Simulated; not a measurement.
CaO in space group P6_3/mmc (No. 194; Ca on 2d, O on 2c) under volume change, plane-wave PAW LDA, shape and atoms relaxed at each volume.

```json
[
 {"V (Å³/atom)": "14.099", "E − E(relaxed) (meV/atom)": "(withheld)", "P (GPa)": "(withheld)", "gap on the k-mesh (eV)": "(withheld)"},
 {"V (Å³/atom)": "14.564", "E − E(relaxed) (meV/atom)": "(withheld)", "P (GPa)": "(withheld)", "gap on the k-mesh (eV)": "(withheld)"},
 {"V (Å³/atom)": "15.029", "E − E(relaxed) (meV/atom)": "4.7", "P (GPa)": "3.32", "gap on the k-mesh (eV)": "3.33"},
 {"V (Å³/atom)": "15.493", "E − E(relaxed) (meV/atom)": "0.0", "P (GPa)": "-0.01", "gap on the k-mesh (eV)": "3.22"},
 {"V (Å³/atom)": "15.958", "E − E(relaxed) (meV/atom)": "4.2", "P (GPa)": "-2.86", "gap on the k-mesh (eV)": "3.11"},
 {"V (Å³/atom)": "16.423", "E − E(relaxed) (meV/atom)": "16.2", "P (GPa)": "-5.28", "gap on the k-mesh (eV)": "3.01"},
 {"V (Å³/atom)": "16.888", "E − E(relaxed) (meV/atom)": "34.6", "P (GPa)": "-7.35", "gap on the k-mesh (eV)": "2.90"}
]
```

Question: What belongs in the gaps?

Answer: 
- 14.099, E − E(relaxed) (meV/atom): 47.3
- 14.099, P (GPa): 11.82
- 14.099, gap on the k-mesh (eV): 3.57
- 14.564, E − E(relaxed) (meV/atom): 19.8
- 14.564, P (GPa): 7.23
- 14.564, gap on the k-mesh (eV): 3.45

Question: What does a third-order Birch–Murnaghan fit give for V₀, B₀ and B′?

Answer: V₀ = 15.49 Å³/atom, B₀ = 102 GPa, B′ = 4.3.

Question: How does the gap respond to pressure near equilibrium?

Answer: dE_g/d ln V ≈ -3.7 eV, so dE_g/dP = −(dE_g/d ln V)/B₀ ≈ 36 meV/GPa (for the gap sampled on this mesh).

The first step of the workflow began from a Materials Project structure, measured or hypothetical; the Crystallography Open Database copy checked does not list it. It is not the phase usual at ambient conditions (space group No. 225). The LDA relaxation kept the symmetry of its start; phonons on a q-mesh show no instability.

Potentials: the later of the program's two PAW sets.
